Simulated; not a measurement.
Data sheet: DyHSe (DFT)

DyHSe:
```cif
data_HDySe
_chemical_formula_sum 'Dy1 H1 Se1'
_space_group_name_H-M_alt 'P 1'
_space_group_IT_number 1
_cell_length_a 3.82561
_cell_length_b 3.82561
_cell_length_c 3.91215
_cell_angle_alpha 90.000
_cell_angle_beta 90.000
_cell_angle_gamma 120.000
loop_
_space_group_symop_operation_xyz
  'x, y, z'
loop_
_atom_site_label
_atom_site_type_symbol
_atom_site_fract_x
_atom_site_fract_y
_atom_site_fract_z
_atom_site_occupancy
Dy1 Dy 0.00000 0.00000 0.00000 1
H1 H 0.33333 0.66667 0.00000 1
Se1 Se 0.66667 0.33333 0.50000 1
```
The run started spin-polarised and ended ferromagnetic.

Space group P-6m2 (No. 187); conventional cell a = 3.8256 Å, b = 3.8256 Å, c = 3.9121 Å, α = 90.00°, β = 90.00°, γ = 120.00°.

Method: plane-wave PAW r²SCAN. Structure relaxed to zero pressure with the same functional. Other levels are named where they apply.

Cell and energy:

```yaml
volume_per_atom: 16.53 Å³
density: 8.12 g/cm³
```

Electronic structure:

```yaml
band_gap: 0.13 eV (indirect)
valence_band_maximum: at A
conduction_band_minimum: at Γ
smallest_direct_gap_on_the_standard_path: 0.45 eV
```

Magnetism:

```yaml
magnetic_order: ferromagnetic
net_moment: 1.67 μB per atom
```

The workflow started from a Materials Project entry (that database holds measured and hypothetical structures alike); the Crystallography Open Database copy checked does not list it. Its standing as an ambient phase is unchecked. The cell was relaxed with r²SCAN under the symmetry of its start; its stability against distortions is not shown here. Spin order of the final state: ferromagnetic, the only order run, not a proven ground state. The cell computed holds one magnetic atom, so no antiferromagnetic order was within reach. Caveat: open 4f shells can settle in a state that is not the lowest. Other orbital occupations within this spin state were not tried. No Hubbard U is applied. Spin–orbit coupling is left out wherever it is not named.

Potentials: the later of the program's two PAW sets.
